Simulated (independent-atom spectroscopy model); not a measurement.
Calculated: angle-resolved photoelectron peak ratio of a uniform film on a substrate, with effective attenuation lengths from TPP-2M inelastic mean free paths (nominal band gaps) corrected for elastic scattering by the single-scattering albedo, Dirac-Hartree-Slater cross sections, magic-angle geometry in the dipole approximation. Angles are from the surface normal. Film BaTiO₃ (5.94 g/cm³) on Si (2.33 g/cm³), photon energy 9251.7 eV, peaks Ba 2p3/2 (film) and Si 1s (substrate).

Attenuation lengths: 5.23 nm for the film peak in the film, 9.01 nm for the substrate peak in the film and 12.1 nm in the substrate.

**Question.** The model is R = R∞·[1 − exp(−d/(L_f cos θ))]/exp(−d/(L_s cos θ)), with L_f and L_s the lengths of the film and substrate peaks in the film, and R∞ = 1.420 the ratio of the two bulk signals. How thick is the film?

```tsv
emission angle (°)	film/substrate ratio
0	0.834
10	0.847
20	0.891
30	0.973
40	1.11
45	1.22
50	1.35
55	1.54
```

**Answer.** d = 2.9 nm. At normal emission 1 − exp(−d/L_f) = 0.425 and exp(−d/L_s) = 0.725, which gives R ≈ 0.834.
